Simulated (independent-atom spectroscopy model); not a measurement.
Monte Carlo simulation with 6000 electron tracks, free-atom Dirac elastic cross sections and the Joy-Luo stopping power; no straggling, secondaries or channelling. Densities come from database cells, mostly DFT-relaxed, and some compounds are hypothetical. Beam energy 3 keV, normal incidence.

Problem. Which material comes closest to a target of 75 for depth holding 99 % of tracks (nm)?
A. MnNi₃P₄O₁₆ (3.675 g/cm³)
B. V₃Ge (6.876 g/cm³)
C. Sm₄Se₃O₄ (7.163 g/cm³)
D. Cs₂Sb (4.335 g/cm³)

Solution. C. The values are V₃Ge 64; Sm₄Se₃O₄ 76; MnNi₃P₄O₁₆ 100; Cs₂Sb 130.

Cost: 4 timed runs behind this (inputs of 8 to 24 atoms) needed 0.68 to 2.7 s of wall time each, on one thread of Intel Xeon at 2.6 GHz (Ice Lake). The hosts were shared, so the times are rough.
